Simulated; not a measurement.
Q: HfRh (CsCl type, space group No. 221) is relaxed with plane-wave PAW PBE. What lattice parameters of the conventional cell result?

A: a = 3.274 Å.

Space group Pm-3m (CsCl type). The workflow started from a Materials Project entry (that database holds measured and hypothetical structures alike); the Crystallography Open Database files this formula in space group No. 221, but the cells were not matched. Its standing as an ambient phase is unchecked. Symmetry was held in the PBE relaxation; whether a distortion lowers the energy is not shown. The run is not spin-polarised. Scalar-relativistic: spin–orbit coupling is off unless named, which matters more the heavier the elements.

Potentials: the later of the program's two PAW sets.
